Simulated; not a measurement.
## PaPb (NaTl-type structure)

Level of theory: DFT, PBEsol, scalar-relativistic, collinear spin; plane waves to 420 eV with PAW datasets, 8×8×8 k-mesh, Gaussian smearing of 0.05 eV; PAW files: the program's generated set soft_2.

```cif
data_structure
_symmetry_space_group_name_H-M 'Fd-3m:1'
_symmetry_Int_Tables_number 227
_cell_length_a 7.5086
_cell_length_b 7.5086
_cell_length_c 7.5086
_cell_angle_alpha 90.000
_cell_angle_beta 90.000
_cell_angle_gamma 90.000
_cell_volume 423.32
loop_
_atom_site_label
_atom_site_type_symbol
_atom_site_symmetry_multiplicity
_atom_site_Wyckoff_symbol
_atom_site_fract_x
_atom_site_fract_y
_atom_site_fract_z
_atom_site_occupancy
Pa1 Pa 8 a 0.25000 0.25000 0.25000 1
Pb1 Pb 8 b 0.00000 0.00000 0.50000 1
```

The cell came from substitution into a structure type; no database entry of this phase was matched, which doesn't show that none exists.

Magnetic state: ferromagnetic, site spin moments Pa 0.80 μB.

Q: Which orbitals carry the states at the Fermi level, and how many states are there?

A: Within 0.1 eV of it: Pa 5f 70 %, Pa 6d 20 % (shares among the projected shells; no valence p shell of Pa is among them). The density of states at the Fermi level is about 9.7 states/eV per cell, averaged over 0.3 eV.

Density of states (tetrahedra, averaged over 0.3 eV; states/eV per cell of 4 atoms; energy in eV from the Fermi level; projections on Löwdin-orthogonalised atomic orbitals, summed over sites):

| E | total | Pa 5f up | Pa 5f down | Pb 6p | Pa 6d up | Pa 6d down |
| --- | --- | --- | --- | --- | --- | --- |
| -4.30 | 0.0 | 0.0 | 0.0 | 0.0 | 0.0 | 0.0 |
| -4.00 | 0.6 | 0.0 | 0.0 | 0.3 | 0.1 | 0.0 |
| -3.70 | 2.7 | 0.0 | 0.0 | 1.3 | 0.3 | 0.3 |
| -3.40 | 3.8 | 0.1 | 0.1 | 1.7 | 0.9 | 0.6 |
| -3.10 | 3.8 | 0.1 | 0.1 | 1.8 | 0.6 | 0.8 |
| -2.80 | 2.0 | 0.1 | 0.1 | 1.0 | 0.3 | 0.3 |
| -2.50 | 1.0 | 0.0 | 0.0 | 0.4 | 0.2 | 0.1 |
| -2.20 | 1.3 | 0.1 | 0.0 | 0.4 | 0.3 | 0.2 |
| -1.90 | 1.6 | 0.1 | 0.0 | 0.5 | 0.3 | 0.3 |
| -1.60 | 2.1 | 0.1 | 0.1 | 0.6 | 0.5 | 0.3 |
| -1.30 | 3.2 | 0.3 | 0.1 | 0.7 | 1.0 | 0.5 |
| -1.00 | 5.0 | 0.7 | 0.3 | 0.9 | 1.8 | 1.0 |
| -0.70 | 6.3 | 0.9 | 0.6 | 1.0 | 1.6 | 1.7 |
| -0.40 | 6.4 | 1.8 | 0.7 | 0.7 | 1.2 | 1.4 |
| -0.10 | 8.5 | 4.4 | 1.0 | 0.5 | 1.1 | 1.1 |
| 0.20 | 13.6 | 6.9 | 3.5 | 0.7 | 0.9 | 1.1 |
| 0.50 | 14.4 | 4.8 | 7.0 | 0.6 | 0.6 | 1.0 |
| 0.80 | 15.4 | 7.9 | 5.0 | 0.7 | 0.7 | 0.7 |
| 1.10 | 16.0 | 5.5 | 7.8 | 0.4 | 1.2 | 0.6 |
| 1.40 | 15.0 | 6.4 | 5.6 | 0.3 | 1.0 | 1.1 |
| 1.70 | 11.8 | 2.1 | 6.8 | 0.4 | 0.6 | 1.3 |
| 2.00 | 5.8 | 0.9 | 3.1 | 0.4 | 0.5 | 0.6 |
| 2.30 | 3.9 | 0.8 | 1.1 | 0.5 | 0.7 | 0.5 |
| 2.60 | 3.1 | 0.3 | 0.9 | 0.5 | 0.5 | 0.7 |
| 2.90 | 2.3 | 0.2 | 0.3 | 0.3 | 0.6 | 0.5 |
| 3.20 | 2.7 | 0.3 | 0.3 | 0.4 | 0.7 | 0.6 |
| 3.50 | 4.4 | 0.3 | 0.3 | 0.8 | 1.2 | 0.8 |
| 3.80 | 4.1 | 0.2 | 0.4 | 0.9 | 0.8 | 1.3 |
| 4.10 | 3.8 | 0.2 | 0.2 | 1.3 | 0.8 | 0.9 |
| 4.40 | 3.2 | 0.1 | 0.2 | 1.2 | 0.7 | 0.8 |
| 4.70 | 3.4 | 0.1 | 0.1 | 1.2 | 0.9 | 0.7 |
| 5.00 | 2.7 | 0.0 | 0.1 | 0.9 | 0.4 | 0.9 |

For elements this heavy, spin–orbit coupling would shift levels and gaps; it isn't included here. The run wasn't fully tested for a lower electronic state. Site moments are of spin, integrated over atomic spheres. Only parallel moments were tried, so the real magnetic order may be another.

Time and hardware: the run behind this (4 atoms in its input, 2 SCF iterations) took 29 s (wall time) on 4 threads (processor not recorded). The program was a development build.
